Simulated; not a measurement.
KCaF₃:
```yaml
crystal:
  lattice:
    - [4.41596, 0.00000, 0.00000]
    - [0.00000, 4.41596, 0.00000]
    - [0.00000, 0.00000, 4.41596]
  atoms:
    - { symbol: K, position: [0.50000, 0.50000, 0.50000] }
    - { symbol: Ca, position: [0.00000, 0.00000, 0.00000] }
    - { symbol: F, position: [0.00000, 0.50000, 0.00000] }
    - { symbol: F, position: [0.50000, 0.00000, 0.00000] }
    - { symbol: F, position: [0.00000, 0.00000, 0.50000] }
```

Relaxed with r²SCAN.

Q: Give charges and volumes of the independent atoms from Bader basins, r²SCAN in a plane-wave PAW code.

A: 

```csv
atom,Bader charge (e),Bader volume (Å³)
K1,+0.91,21.8
Ca2,+1.65,11.1
F3,-0.85,17.8
```

Space group Pm-3m (cubic perovskite). The first step of the workflow began from a Materials Project structure, measured or hypothetical; the Crystallography Open Database copy checked does not list it. Its standing as an ambient phase is unchecked. The cell was relaxed with r²SCAN under the symmetry of its start; of distortions, only those at the zone centre were tested, and some modes there are weakly imaginary.

Potentials: the later of the program's two PAW sets.
